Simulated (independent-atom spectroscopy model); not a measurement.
## Be₄SiNi: X-ray fluorescence

Material: Be₄SiNi, density 3.893 g/cm³ (from a DFT-relaxed cell). Calculated with the Sherman equation for a thick sample under monochromatic light: primary fluorescence only, ideal detector. Only a fixed set of main lines is modelled (Kα, Kβ; from Sc Lℓ, Lη, Lα, Lβ1-4,6,15, Lγ1-3; from Gd Mα and Mβ, which are rough), and Siegbahn partners within 80 eV are merged at their weighted mean. Lines under 1 keV or 0.3 % are left out.

Conditions: 40 keV photons, incidence 90°, take-off 30° from the surface.

| energy (keV) | assignment | relative intensity | depth (μm) |
| --- | --- | --- | --- |
| 7.472 | Ni Kα1,2 | 100.0 | 27 |
| 8.265 | Ni Kβ1,3 | 17.8 | 35 |

The depth is the 1/e sampling depth of each line in this geometry.

No peak is listed for Be, Si: its lines are not excited, lie outside the range or fall under the cut.
